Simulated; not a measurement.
SiO2 (CdI2 type, P-3m1) at seven volumes, the unnamed program at the PBE+D3(BJ) level (PAW), shape and atoms relaxed at each. One row is withheld.

```json
[
 {"V (Å³/atom)": "8.721", "P (GPa)": "6.44", "gap on the k-mesh (eV)": "6.23"},
 {"V (Å³/atom)": "9.008", "P (GPa)": "3.50", "gap on the k-mesh (eV)": "6.18"},
 {"V (Å³/atom)": "9.296", "P (GPa)": "1.42", "gap on the k-mesh (eV)": "6.16"},
 {"V (Å³/atom)": "9.583", "P (GPa)": "0.00", "gap on the k-mesh (eV)": "6.15"},
 {"V (Å³/atom)": "9.871", "P (GPa)": "-0.89", "gap on the k-mesh (eV)": "6.16"},
 {"V (Å³/atom)": "10.158", "P (GPa)": "?", "gap on the k-mesh (eV)": "?"},
 {"V (Å³/atom)": "10.446", "P (GPa)": "-1.68", "gap on the k-mesh (eV)": "6.20"}
]
```

### Question
Fit the shown pressures and predict the withheld one.

### Answer
P = (3/2)B₀(x^(7/2) − x^(5/2))[1 + (3/4)(B′ − 4)(x − 1)] with x = (V₀/V)^(2/3). Least squares on the six rows gives V₀ = 9.584 Å³/atom, B₀ = 38.4 GPa, B′ = 13.60. At V = 10.158, x = 0.9620 and P = -1.44 GPa. The run itself gave -1.44 GPa.

### Question
Do the same for the gap.

### Answer
A parabola in y = ln(V/V₀) gives E_g = 6.15 + (-0.1)y + (8)y² eV; at y = 0.0582 that is 6.17 eV. The run gave 6.18 eV.

A made-up cell: these elements were put on the sites of a structure type; neither database checked (COD, Materials Project) lists it. It is not the phase usual at ambient conditions (space group No. 92, 152, 154). The cell was relaxed with PBE+D3(BJ) under the symmetry of its start; phonons on a q-mesh show no instability.

Potentials: the later of the program's two PAW sets.
